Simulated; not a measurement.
YSiNO2:
Space group P4/mmm (No. 123); a = b = 3.575 Å, c = 3.685 Å, α = β = γ = 90.00°

```tsv
atom	site	symmetry	x	y	z
Y	1b	4/mmm	0.0000	0.0000	0.5000
Si	1c	4/mmm	0.5000	0.5000	0.0000
N	1d	4/mmm	0.5000	0.5000	0.5000
O	2f	mmm.	0.0000	0.5000	0.0000
```

Relaxed with PBEsol.

Give the optical modes at the zone centre with their infrared activity from DFPT, PBEsol (plane waves, PAW).

Transverse frequencies, without the LO–TO term; a row sums one degenerate level.

```csv
ω (cm⁻¹),degeneracy,IR ((D/Å)²/amu),activity,symmetry
97,2,38.74,IR,Eu
139,1,18.98,IR,A2u
285,2,4.22,IR,Eu
296,1,0.00,IR-inactive,B2u
384,1,23.31,IR,A2u
429,2,56.68,IR,Eu
725,2,15.14,IR,Eu
813,1,12.42,IR,A2u
```

How high does the top mode go among those that the LO–TO term moves?

831 cm⁻¹ for q along x, 831 cm⁻¹ for q along y, 928 cm⁻¹ for q along z.

The start of the workflow was typed in or built on a structure type; neither database checked (COD, Materials Project) lists it. COD files the formula under space group No. 15, 63, so this cell is another polymorph or a model. Its standing as an ambient phase is unchecked. The PBEsol relaxation kept the symmetry of its start. At this level the phase is dynamically unstable (imaginary phonons). The run is not spin-polarised.

Potentials: the earlier of the program's two PAW sets. The files were generated under PBE; for other functionals the program regenerates the frozen cores, and for LDA and PBEsol the local potential too.
